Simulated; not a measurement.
LiF:
```yaml
crystal:
  lattice:
    - [3.28016, 0.00000, 0.00000]
    - [-1.64008, 2.84070, 0.00000]
    - [0.00000, 0.00000, 3.99718]
  atoms:
    - { symbol: Li, position: [0.33333, 0.66667, 0.75000] }
    - { symbol: F, position: [0.66667, 0.33333, 0.75000] }
    - { symbol: F, position: [0.33333, 0.66667, 0.25000] }
    - { symbol: Li, position: [0.66667, 0.33333, 0.25000] }
```

Relaxed with r²SCAN.

**Question.** Give charges and volumes of the independent atoms from Bader basins, r²SCAN in a plane-wave PAW code.

**Answer.** 

| atom | Bader charge (e) | Bader volume (Å³) |
|---|---|---|
| Li1 | +0.91 | 2.8 |
| F2 | -0.91 | 15.8 |

Space group P6_3/mmc. The start of the workflow was typed in or built on a structure type; neither database checked (COD, Materials Project) lists it. It is not the phase usual at ambient conditions (space group No. 225). The r²SCAN relaxation kept the symmetry of its start; whether a distortion lowers the energy is not shown.

Potentials: the earlier of the program's two PAW sets. The files were generated under PBE; for other functionals the program regenerates the frozen cores, and for LDA and PBEsol the local potential too.
